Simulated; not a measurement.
Relaxed ZrO2 (polar-ZrO2 type, space group Pca2_1):

```
CELL_PARAMETERS angstrom
      5.32380     0.00000     0.00000
      0.00000     5.09807     0.00000
      0.00000     0.00000     5.12809
ATOMIC_POSITIONS crystal
  Zr 0.03061 0.26578 0.24988
  Zr 0.96939 0.73422 0.74988
  Zr 0.53061 0.73422 0.24988
  Zr 0.46939 0.26578 0.74988
  O  0.36449 0.06507 0.10466
  O  0.63551 0.93493 0.60466
  O  0.86449 0.93493 0.10466
  O  0.13551 0.06507 0.60466
  O  0.22603 0.53462 0.00146
  O  0.77397 0.46538 0.50146
  O  0.72603 0.46538 0.00146
  O  0.27397 0.53462 0.50146
```

A phonon eigenvector at Γ is frozen into this cell: atom i moves by Q times the vector below, so Q is the largest atomic displacement, in Å. The cell is held.

| atom | x | y | z |
|---|---|---|---|
| Zr1 | -0.060 | 0.226 | 0.445 |
| Zr2 | -0.060 | 0.226 | -0.445 |
| Zr3 | 0.060 | 0.226 | -0.445 |
| Zr4 | 0.060 | 0.226 | 0.445 |
| O5 | -0.327 | -0.640 | -0.520 |
| O6 | -0.327 | -0.640 | 0.520 |
| O7 | 0.327 | -0.640 | 0.520 |
| O8 | 0.327 | -0.640 | -0.520 |
| O9 | 0.003 | -0.647 | -0.762 |
| O10 | 0.003 | -0.647 | 0.762 |
| O11 | -0.003 | -0.647 | 0.762 |
| O12 | -0.003 | -0.647 | -0.762 |

Calculation: PBE (plane waves to 420 eV, PAW, scalar-relativistic). k mesh 5×5×5 (Γ-centred), Fermi-Dirac smearing 0.05 eV. The energy includes the smearing's −TS. ZrO2 is run without spin polarisation. ZrO2 was relaxed with its symmetry unable to fall. The zero of ΔE is the undisplaced structure.

```csv
Q (Å),ΔE (meV/cell)
-0.2800,1451
-0.2333,986
-0.1867,620
-0.1400,withheld
-0.0933,151
-0.0467,37
0.0000,0
0.0467,37
0.0933,151
0.1400,withheld
0.1867,620
0.2333,986
0.2800,1451
```

Q: Fit an even polynomial form (powers 2, 4) to the given rows and predict ΔE at Q = -0.1400.

A: Least squares on the 11 given rows: ΔE = (17210)·Q² + (16540)·Q⁴, in meV/cell with Q in Å; root-mean-square residual 0.3 meV/cell. At -0.1400 the fit gives 344 meV/cell; the calculation gives 343 meV/cell, so the interpolation is off by 1 (+0.3 %). The quadratic term alone would give 337 meV/cell.

(A displaced cell: forces are minus the slopes of the energy, force constants its curvatures, and phonons follow from these.)
